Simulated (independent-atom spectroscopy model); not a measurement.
ScCoGe: X-ray fluorescence

Material: ScCoGe, density 6.433 g/cm³ (from a DFT-relaxed cell). Calculated with the Sherman equation for a thick sample under monochromatic light: primary fluorescence only, ideal detector. Only a fixed set of main lines is modelled (Kα, Kβ; from Sc Lℓ, Lη, Lα, Lβ1-4,6,15, Lγ1-3; from Gd Mα and Mβ, which are rough), and Siegbahn partners within 80 eV are merged at their weighted mean. Lines under 1 keV or 0.3 % are left out.

Conditions: 8.048 keV photons, incidence 45°, take-off 45° from the surface.

```csv
energy (keV),assignment,relative intensity,depth (μm)
4.089,"Sc Kα1,2",14.6,2.3
4.460,"Sc Kβ1,3",2.2,2.7
6.925,"Co Kα1,2",100.0,3.5
7.649,"Co Kβ1,3",15.0,3.9
```

The depth is the 1/e sampling depth of each line in this geometry.

No peak is listed for Ge: its lines are not excited, lie outside the range or fall under the cut.
